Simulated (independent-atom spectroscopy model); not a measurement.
Electron backscattering and penetration of CaCd₂

Material: CaCd₂, density 5.601 g/cm³ (from a DFT-relaxed cell). Simulated by single-scattering Monte Carlo in a thick homogeneous target (6000 tracks per energy, so values carry statistical noise): Dirac partial-wave elastic cross sections of free atoms and continuous slowing down by the Joy-Luo formula, without straggling or secondary electrons. Tracks are followed down to 3 % of the beam energy or 100 eV, whichever is larger.

Beam tilt 45° from the normal.

| beam (keV) | backscatter coefficient | mean exit energy / beam energy | depth holding 99 % of tracks (nm) | median deposition depth (nm) | radius holding 90 % of exits (nm) |
| --- | --- | --- | --- | --- | --- |
| 5 | 0.46 | 0.74 | 170 | 47 | 100 |
| 7 | 0.47 | 0.75 | 300 | 79 | 170 |
| 15 | 0.48 | 0.77 | 980 | 270 | 560 |

Run: 0.93 s of CPU time on 1 thread of Intel(R) Xeon(R) Processor @ 2.60GHz (shared host), peak memory 0.87 GiB.
